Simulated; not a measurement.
## Spin-resolved density of states of CmPd₃ (Pm-3m)

The geometry is a structure as deposited in COD, held fixed and not relaxed.

Settings: PBEsol, 7×7×7 k mesh, Fermi–Dirac smearing of 0.05 eV. LAPW is all-electron LAPW. Site moments are integrated in spheres about the atoms. DFT+U (Dudarev's form): U = 6.0 eV on Cm f.

The input and its command:

```yaml
crystal:
  lattice:
    - [4.147, 0.0, 0.0]
    - [0.0, 4.147, 0.0]
    - [0.0, 0.0, 4.147]
  atoms:
    - { symbol: Cm, position: [0.0, 0.0, 0.0], spin: 7.0 }
    - { symbol: Pd, position: [0.0, 0.5, 0.5] }
    - { symbol: Pd, position: [0.5, 0.0, 0.5] }
    - { symbol: Pd, position: [0.5, 0.5, 0.0] }
magnetization:
  spin_polarized: true
kpoints:
  mp_grid: { grid: [7, 7, 7] }
scf:
  occupations: { method: fermi_dirac, width: 0.05 }
hamiltonian:
  xc: pbesol
  pseudopotentials: { kind: all_electron, lapw: { basis_error: 0.001 } }
  hubbard: { sites: [{ species: Cm, l: f, u_eff: 6 }] }
output:
  forces: true
  stress: true
  eigenvalues: true
  hubbard: { sites: [{ species: Cm, l: f }, { species: Pd, l: d }] }
  populations: true
  dos: { projected: true, de: 0.1, e_range: [-10, 8] }
```

Command: `dft run input.yaml --threads 2 --pin off --max-ram 6144MiB --backend cpu --events-out ev --progress --plain --runs-dir out`

Density of states, smoothed by a Gaussian of 0.15 eV:

```json
{"E − E_F (eV)": "-7.00", "majority (states/eV/cell)": "0.00", "minority (states/eV/cell)": "0.00"}
{"E − E_F (eV)": "-6.60", "majority (states/eV/cell)": "0.01", "minority (states/eV/cell)": "0.00"}
{"E − E_F (eV)": "-6.20", "majority (states/eV/cell)": "0.08", "minority (states/eV/cell)": "0.02"}
{"E − E_F (eV)": "-5.80", "majority (states/eV/cell)": "1.93", "minority (states/eV/cell)": "0.09"}
{"E − E_F (eV)": "-5.40", "majority (states/eV/cell)": "15.79", "minority (states/eV/cell)": "0.14"}
{"E − E_F (eV)": "-5.00", "majority (states/eV/cell)": "0.98", "minority (states/eV/cell)": "0.22"}
{"E − E_F (eV)": "-4.60", "majority (states/eV/cell)": "0.70", "minority (states/eV/cell)": "0.45"}
{"E − E_F (eV)": "-4.20", "majority (states/eV/cell)": "2.13", "minority (states/eV/cell)": "2.10"}
{"E − E_F (eV)": "-3.80", "majority (states/eV/cell)": "4.11", "minority (states/eV/cell)": "4.78"}
{"E − E_F (eV)": "-3.40", "majority (states/eV/cell)": "4.10", "minority (states/eV/cell)": "4.56"}
{"E − E_F (eV)": "-3.00", "majority (states/eV/cell)": "3.56", "minority (states/eV/cell)": "3.68"}
{"E − E_F (eV)": "-2.60", "majority (states/eV/cell)": "3.66", "minority (states/eV/cell)": "2.74"}
{"E − E_F (eV)": "-2.20", "majority (states/eV/cell)": "5.20", "minority (states/eV/cell)": "5.55"}
{"E − E_F (eV)": "-1.80", "majority (states/eV/cell)": "5.16", "minority (states/eV/cell)": "6.20"}
{"E − E_F (eV)": "-1.40", "majority (states/eV/cell)": "5.05", "minority (states/eV/cell)": "4.69"}
{"E − E_F (eV)": "-1.00", "majority (states/eV/cell)": "3.01", "minority (states/eV/cell)": "2.36"}
{"E − E_F (eV)": "-0.60", "majority (states/eV/cell)": "2.59", "minority (states/eV/cell)": "2.30"}
{"E − E_F (eV)": "-0.20", "majority (states/eV/cell)": "1.46", "minority (states/eV/cell)": "1.35"}
{"E − E_F (eV)": "0.20", "majority (states/eV/cell)": "0.53", "minority (states/eV/cell)": "0.57"}
{"E − E_F (eV)": "0.60", "majority (states/eV/cell)": "0.19", "minority (states/eV/cell)": "0.32"}
{"E − E_F (eV)": "1.00", "majority (states/eV/cell)": "0.13", "minority (states/eV/cell)": "0.16"}
{"E − E_F (eV)": "1.40", "majority (states/eV/cell)": "0.09", "minority (states/eV/cell)": "0.11"}
{"E − E_F (eV)": "1.80", "majority (states/eV/cell)": "0.30", "minority (states/eV/cell)": "0.09"}
{"E − E_F (eV)": "2.20", "majority (states/eV/cell)": "3.35", "minority (states/eV/cell)": "0.91"}
{"E − E_F (eV)": "2.60", "majority (states/eV/cell)": "2.48", "minority (states/eV/cell)": "2.41"}
{"E − E_F (eV)": "3.00", "majority (states/eV/cell)": "1.76", "minority (states/eV/cell)": "2.03"}
{"E − E_F (eV)": "3.40", "majority (states/eV/cell)": "0.73", "minority (states/eV/cell)": "2.17"}
{"E − E_F (eV)": "3.80", "majority (states/eV/cell)": "0.52", "minority (states/eV/cell)": "1.41"}
{"E − E_F (eV)": "4.20", "majority (states/eV/cell)": "0.43", "minority (states/eV/cell)": "3.58"}
```

Problem. What spin moment does the cell carry?

Solution. 7.08 μB. Site moments (μB): Cm1 6.98, Pd2 -0.01, Pd3 -0.01, Pd4 -0.01.

Löwdin populations of d and f shells (filled inner shells left out):

```json
{"shell": "Cm1 6d", "up": "1.57", "down": "1.36"}
{"shell": "Cm1 5f", "up": "6.99", "down": "0.09"}
{"shell": "Pd2 4d", "up": "4.68", "down": "4.70"}
{"shell": "Pd3 4d", "up": "4.68", "down": "4.70"}
{"shell": "Pd4 4d", "up": "4.68", "down": "4.70"}
```

Spin–orbit coupling is left out although heavy atoms are present. With open f shells a run can end in a state that isn't the lowest. The state reached may lie above the lowest one, so it isn't offered as the ground state. None of this fixes the real material's magnetic order: only patterns that fit the cell were computed, at zero temperature, with a functional that can overstate moments.

The run behind this (4 atoms in its input) took 32 s of wall time on 2 threads of Intel Xeon Platinum 8488C (Sapphire Rapids), with a peak memory of 0.9 GiB. The host was shared, so the time is rough. The program was a development build.
